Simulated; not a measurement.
B$_{6}$P in space group R-3m (No. 166; B on 18h, B on 18h, P on 6c) at seven volumes, DFT-r²SCAN with PAW potentials, shape and atoms relaxed at each. One row is withheld.

```json
[
 {"V (Å³/atom)": "7.937", "P (GPa)": "?", "gap on the k-mesh (eV)": "?"},
 {"V (Å³/atom)": "8.199", "P (GPa)": "14.28", "gap on the k-mesh (eV)": "2.72"},
 {"V (Å³/atom)": "8.460", "P (GPa)": "6.64", "gap on the k-mesh (eV)": "2.72"},
 {"V (Å³/atom)": "8.722", "P (GPa)": "0.00", "gap on the k-mesh (eV)": "2.67"},
 {"V (Å³/atom)": "8.984", "P (GPa)": "-5.79", "gap on the k-mesh (eV)": "2.63"},
 {"V (Å³/atom)": "9.245", "P (GPa)": "-10.80", "gap on the k-mesh (eV)": "2.59"},
 {"V (Å³/atom)": "9.507", "P (GPa)": "-15.16", "gap on the k-mesh (eV)": "2.55"}
]
```

**Question.** Fit the shown pressures and predict the withheld one.

**Answer.** P = (3/2)B₀(x^(7/2) − x^(5/2))[1 + (3/4)(B′ − 4)(x − 1)] with x = (V₀/V)^(2/3). Least squares on the six rows gives V₀ = 8.722 Å³/atom, B₀ = 206 GPa, B′ = 3.69. At V = 7.937, x = 1.0649 and P = 23.11 GPa. The run itself gave 23.07 GPa.

**Question.** Do the same for the gap.

**Answer.** A parabola in y = ln(V/V₀) gives E_g = 2.67 + (-1.1)y + (-4)y² eV; at y = -0.0943 that is 2.74 eV. The run gave 2.71 eV.

The workflow started from a Materials Project entry (that database holds measured and hypothetical structures alike); the Crystallography Open Database copy checked does not list it. Its standing as an ambient phase is unchecked. Symmetry was held in the r²SCAN relaxation; whether a distortion lowers the energy is not shown.

Potentials: the later of the program's two PAW sets.
